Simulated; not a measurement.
Sensitivity of the gradients in CaC₂N₂O₂ to the input

Cell: a computed structure from the Materials Project (it need not be an observed phase).

Space group R3c:H (No. 161); a = 11.5857, c = 12.1886 Å, γ = 120.00°.

| site | Wyckoff | site symmetry | x | y | z |
| --- | --- | --- | --- | --- | --- |
| Ca | 18b | 1 | 0.6456 | 0.6402 | 0.3915 |
| C7 | 18b | 1 | 0.0864 | 0.9558 | 0.5093 |
| C13 | 18b | 1 | 0.0171 | 0.8945 | 0.7500 |
| N19 | 18b | 1 | 0.1352 | 0.0890 | 0.5078 |
| N25 | 18b | 1 | 0.1267 | 0.0180 | 0.7512 |
| O31 | 18b | 1 | 0.1668 | 0.9081 | 0.5153 |
| O37 | 18b | 1 | 0.0385 | 0.7945 | 0.7439 |

One atom of each set is listed; the run and its k-mesh use a cell of 42 atoms with edges of 7.83, 7.83, 7.83 Å.

Reference run. Level of theory: DFT, PBE, plane waves and PAW, scalar-relativistic, 420 eV cutoff, Γ-centred 3×3×3 k-points, Fermi–Dirac smearing 0.02 eV.

Q: The input is changed as follows: `kpoints.mp_grid.grid`: [3, 3, 3] → [1, 1, 1]; `scf.max_iter`: not typed → 75. What happens to V_zz (10²¹ V/m²) and η?

A: 

| site | V_zz reference | η reference | V_zz changed | η changed |
| --- | --- | --- | --- | --- |
| Ca | -3.37 | 0.28 | -3.39 | 0.24 |
| C7 | 2.56 | 0.15 | 2.55 | 0.15 |
| C13 | 2.57 | 0.21 | 2.57 | 0.21 |
| N19 | 5.25 | 0.87 | 5.25 | 0.86 |
| N25 | 5.18 | 0.99 | -5.21 | 0.98 |
| O31 | 11.70 | 0.98 | 11.69 | 0.97 |
| O37 | 11.88 | 0.95 | 11.89 | 0.93 |

The largest change of V_zz along a kept axis is on Ca, from -3.37 to -3.39. The whole tensor moves most on O31, by 0.15 along its most changed direction. In per cent, |V_zz| changes by +1 on Ca, 0 on C, 0 on N, 0 on O (all sites that start above 0.5, bar those whose gradient vanishes or changes sign or whose main axis turns by over 40°). On N25 the largest principal value lies along another axis in the second run, so the two V_zz can't be compared directly. SCF iterations: 9 and 9. 

On the reference run: The largest force is 0.4 eV/Å, so the atoms aren't at the calculated equilibrium and relaxing them would move these values.

Time and hardware: of two timed runs behind this (inputs of 42 atoms), the shorter took 16 s of wall time and the longer 1.9 min, on one thread of Arm Neoverse V1. Launch command: `dft run input.yaml --threads 1 --pin off --max-ram 2560MiB --backend cpu --events-out ev --progress --plain --runs-dir out`. The hosts were shared with other jobs. The program was a development build.
